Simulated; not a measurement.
CHF3 on a (100) slab of Si (Fd-3m (No. 227)), 6 planes, outer planes Si (top) and Si (bottom), its top face paired into buckled dimers, its bottom face closed with F, 1 a cell of 58.8 Å², relaxed and still whole (its atoms last):

```yaml
crystal:
  lattice:
    - [7.66719, 0.00000, 0.00000]
    - [0.00000, 7.66719, 0.00000]
    - [0.00000, 0.00000, 28.72010]
  atoms:
    - { symbol: Si, position: [0.40651, 0.25000, 0.33092] }
    - { symbol: Si, position: [0.40651, 0.75000, 0.33092] }
    - { symbol: Si, position: [0.09349, 0.25000, 0.33092] }
    - { symbol: Si, position: [0.09349, 0.75000, 0.33092] }
    - { symbol: Si, position: [0.50000, 0.50000, 0.37811] }
    - { symbol: Si, position: [0.50000, 0.00000, 0.37811] }
    - { symbol: Si, position: [0.00000, 0.50000, 0.37811] }
    - { symbol: Si, position: [0.00000, 0.00000, 0.37811] }
    - { symbol: Si, position: [0.74971, 0.50045, 0.42145] }
    - { symbol: Si, position: [0.74972, 0.99931, 0.42144] }
    - { symbol: Si, position: [0.25055, 0.50009, 0.42881] }
    - { symbol: Si, position: [0.25054, 0.99978, 0.42882] }
    - { symbol: Si, position: [0.75861, 0.74991, 0.46769] }
    - { symbol: Si, position: [0.75911, 0.24984, 0.46693] }
    - { symbol: Si, position: [0.24699, 0.74992, 0.47727] }
    - { symbol: Si, position: [0.24693, 0.24993, 0.47705] }
    - { symbol: Si, position: [0.98782, 0.74979, 0.52172] }
    - { symbol: Si, position: [0.98714, 0.24993, 0.52116] }
    - { symbol: Si, position: [0.51124, 0.74999, 0.51985] }
    - { symbol: Si, position: [0.51262, 0.24999, 0.51881] }
    - { symbol: Si, position: [0.93601, 0.00024, 0.56809] }
    - { symbol: Si, position: [0.93600, 0.49944, 0.56816] }
    - { symbol: Si, position: [0.64727, 0.00056, 0.54699] }
    - { symbol: Si, position: [0.64742, 0.49941, 0.54695] }
    - { symbol: F, position: [0.48505, 0.25022, 0.27871] }
    - { symbol: F, position: [0.48511, 0.74997, 0.27871] }
    - { symbol: F, position: [0.01579, 0.24992, 0.27862] }
    - { symbol: F, position: [0.01508, 0.74994, 0.27868] }
    - { symbol: F, position: [0.34827, 0.39307, 0.63282] }
    - { symbol: C, position: [0.26483, 0.25019, 0.64967] }
    - { symbol: F, position: [0.27117, 0.25537, 0.69641] }
    - { symbol: F, position: [0.35328, 0.10717, 0.63502] }
    - { symbol: H, position: [0.12936, 0.24652, 0.63699] }
```

Method: DFT PBE+D3(BJ), scalar-relativistic, plane waves, PAW. Settings: cutoff 420 eV, Γ-centred mesh 2×2×1 on the computed 33-atom cell, Gaussian smearing of 0.05 eV; no spin polarisation. The cell repeats along c with a dipole correction in the vacuum.

It binds with 0.25 eV a molecule against the clean slab and the free molecule (no zero-point or thermal terms); its shortest contact is H–Si 3.11 Å. Take first-order desorption with no barrier to adsorption, no reaction on the face and an assumed prefactor of 10^13 s⁻¹.

Task: How long does a molecule stay at 473 K?

Result: τ = ν⁻¹·exp(E/k_BT) with k_BT = 0.0408 eV: E/k_BT = 6.1, so τ ≈ 5×10^-11 s. At about one hit a site a second (10⁻⁶ mbar) the coverage is near τ × 1 s⁻¹, so a layer needs more than atmospheric pressure.

Task: Where does its peak lie in a desorption experiment heated at 1 K/s?

Result: The peak obeys E/(k_B·T_p²) = (ν/β)·exp(−E/k_BT_p). Solving gives T_p ≈ 93 K (E/k_BT_p = 31.0). An error of 0.1 eV in E moves it by about 37 K, and larger molecules have larger prefactors, which lowers it.

Task: Is this physisorption or chemisorption?

Result: The contact of 3.11 Å is 2.19 times the sum of covalent radii, and deformation and lateral interaction add up to 0.00 eV; about 0.01 e cross the plane between them. This is physisorption.

An atom lies near a switch of its D3 coefficient C6 between reference coordination numbers, so the dispersion energy changes steeply there and can make or shift the minimum.

Wall-clock times, where recorded: PBE+D3(BJ) cell relaxation (2 atoms), 4.2 s on 2 threads; PBE+D3(BJ) single point (3 runs, 5 to 33 atoms), 2.2 to 8.7 s each on 4 threads; PBE+D3(BJ) relaxation (4 runs, 5 to 33 atoms), 15 s to 7 min each on 4 threads. They ran on various AMD EPYC and Intel Xeon processors. Launch command of the longest: `dft run input.yaml --threads 4 --pin off --max-ram 10240MiB --backend cpu --events-out ev --progress --plain --runs-dir out`. The times give a sense of scale, and aren't a controlled comparison. The hosts were shared with other jobs. The program was a development build.
